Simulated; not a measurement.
LaCoO$_{3}$ in space group R-3c (No. 167; La on 6a, O on 18e, Co on 6b) at seven volumes, PBEsol in a plane-wave PAW code, shape and atoms relaxed at each. The cell is ferromagnetic at the five larger volumes and has no moments at the two smallest. One row is withheld.

```tsv
V (Å³/atom)	P (GPa)
9.915	21.23
10.242	12.25
10.569	5.30
10.896	-0.02
11.223	?
11.549	-9.42
11.876	-13.27
```

Fit the shown pressures and predict the withheld one.

P = (3/2)B₀(x^(7/2) − x^(5/2))[1 + (3/4)(B′ − 4)(x − 1)] with x = (V₀/V)^(2/3). Least squares on the six rows gives V₀ = 10.872 Å³/atom, B₀ = 183 GPa, B′ = 4.79. At V = 11.223, x = 0.9790 and P = -5.39 GPa. The run itself gave -4.81 GPa. The fit spans two magnetic states, which one smooth curve need not follow, so B₀ and B′ belong to neither state alone.

The workflow started from an entry of the Crystallography Open Database (COD), which files this formula under 3 space groups. Its standing as an ambient phase is unchecked. The cell was relaxed with PBEsol under the symmetry of its start; its stability against distortions is not shown here. Real LaCoO$_{3}$ is a non-magnetic, low-spin insulator at low temperature. The ferromagnetic order used here was chosen from 5 collinear starts compared on coarse meshes (ties went to the first, and starts can fall back to one state), not a proven ground state. No Hubbard U is applied. Spin–orbit coupling is left out wherever it is not named.

Potentials: the later of the program's two PAW sets.
